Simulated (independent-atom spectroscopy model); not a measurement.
**Na₂CaGe₆O₁₄: ion backscattering**

Material: Na₂CaGe₆O₁₄, density 4.251 g/cm³ (from a DFT-relaxed cell). Simulated ion backscattering from a thin film (Rutherford cross sections with L'Ecuyer screening, mean atomic weights, no energy loss or resonances); ideal resolution, and atoms about as light as the ion give no peak.

Input settings:

```yaml
task: "rbs"
elements: ["Na", "Ca", "Ge", "O"]
counts: [2, 1, 6, 14]
density: 4.251   # g/cm^3
ion: "He"
ion_energy: 1.0   # MeV
scattering_angle: 150   # deg
```

Conditions: 1 MeV ⁴He ions, scattering angle 150°.

```
energy (keV)  assignment  relative intensity  kinematic factor  cross section (b/sr)
         385           O                13.2            0.3848                 0.340
         518          Na                 3.8            0.5185                 0.681
         688          Ca                 6.5            0.6879                  2.33
         814          Ge               100.0            0.8139                  6.00
```
